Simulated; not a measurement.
SnS2:
```xyz
3
Lattice="3.6627 0.0000 0.0000 -1.8314 3.1720 0.0000 0.0000 0.0000 6.0077" Properties=species:S:1:pos:R:3 pbc="T T T"
Sn     0.0000     0.0000     0.0000
S      0.0000     2.1147     1.4619
S      1.8314     1.0573     4.5458
```

Relaxed with r²SCAN+D4.

Question: Map the electron localisation function on the plane through (0.000, 0.000, 0.000) spanned by u = [0, 0, 1] and v = [1, -1, 0] in lattice vectors, from r²SCAN+D4 in a plane-wave PAW code.

Answer: x is the fraction of u, y of v (the angle between them is 90°; rows are the nearest grid lines); atoms in the plane: Sn at (0.00, 0.00), S at (0.24, 0.33), S at (0.76, 0.67).
```
y \ x   0.000  0.100  0.167  0.267  0.367  0.467  0.533  0.633  0.733  0.833  0.900   1.00
------  -----  -----  -----  -----  -----  -----  -----  -----  -----  -----  -----  -----
1.00    0.002  0.121  0.237  0.087  0.014  0.004  0.004  0.014  0.087  0.237  0.121  0.002
0.938   0.015  0.207  0.213  0.088  0.019  0.006  0.008  0.044  0.154  0.220  0.200  0.015
0.844   0.238  0.196  0.171  0.061  0.021  0.012  0.125  0.684  0.785  0.714  0.369  0.238
0.781   0.257  0.112  0.077  0.038  0.018  0.028  0.486  0.879  0.863  0.878  0.765  0.257
0.688   0.306  0.025  0.017  0.015  0.010  0.109  0.789  0.929  0.037  0.490  0.772  0.306
0.625   0.283  0.030  0.027  0.027  0.015  0.084  0.759  0.926  0.175  0.604  0.775  0.283
0.531   0.118  0.236  0.485  0.612  0.453  0.026  0.176  0.826  0.822  0.777  0.612  0.118
0.469   0.118  0.612  0.777  0.822  0.826  0.176  0.026  0.453  0.612  0.485  0.236  0.118
0.375   0.283  0.775  0.604  0.175  0.926  0.759  0.084  0.015  0.027  0.027  0.030  0.283
0.312   0.306  0.772  0.490  0.037  0.929  0.789  0.109  0.010  0.015  0.017  0.025  0.306
0.219   0.257  0.765  0.878  0.863  0.879  0.486  0.028  0.018  0.038  0.077  0.112  0.257
0.156   0.238  0.369  0.714  0.785  0.684  0.125  0.012  0.021  0.061  0.171  0.196  0.238
0.0625  0.015  0.200  0.220  0.154  0.044  0.008  0.006  0.019  0.088  0.213  0.207  0.015
0.000   0.002  0.121  0.237  0.087  0.014  0.004  0.004  0.014  0.087  0.237  0.121  0.002
```

The density is the valence pseudo-density with augmentation charge, so density and ELF within about 1 Å of a nucleus are not all-electron values.

Space group P-3m1 (CdI2 type). The cell was relaxed with r²SCAN+D4 under the symmetry of its start; of distortions, only those at the zone centre were tested. Spin–orbit coupling is left out wherever it is not named.

Potentials: the later of the program's two PAW sets.
